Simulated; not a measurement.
ZnGa₂S₄ in space group I-4 (No. 82; Zn on 2d, Ga on 2a, Ga on 2c, S on 8g) at seven volumes, the unnamed program at the PBEsol level (PAW), shape and atoms relaxed at each. One row is withheld.

| V (Å³/atom) | P (GPa) | gap on the k-mesh (eV) |
|---|---|---|
| 18.574 | 5.60 | 2.53 |
| 19.186 | 3.42 | 2.47 |
| 19.799 | 1.57 | 2.40 |
| 20.411 | 0.01 | 2.32 |
| 21.023 | -1.33 | 2.24 |
| 21.636 | -2.48 | 2.14 |
| 22.248 | ? | ? |

Q: Fit the shown pressures and predict the withheld one.

A: Third-order Birch–Murnaghan: P = (3/2)B₀(x^(7/2) − x^(5/2))[1 + (3/4)(B′ − 4)(x − 1)] with x = (V₀/V)^(2/3). Least squares on the six rows gives V₀ = 20.413 Å³/atom, B₀ = 48.27 GPa, B′ = 4.35. At V = 22.248, x = 0.9442 and P = -3.45 GPa. The run itself gave -3.46 GPa.

Q: Do the same for the gap.

A: A parabola in y = ln(V/V₀) gives E_g = 2.32 + (-2.8)y + (-6)y² eV, coefficients rounded; at y = 0.0861 the unrounded fit gives 2.04 eV. The run gave 2.04 eV.

The workflow started from a Materials Project entry (that database holds measured and hypothetical structures alike); the Crystallography Open Database copy checked does not list it. Whether it is the stable phase at ambient conditions was not checked. The cell was relaxed with PBEsol under the symmetry of its start; whether a distortion lowers the energy is not shown. Spin–orbit coupling is left out wherever it is not named.

Potentials: the later of the program's two PAW sets.
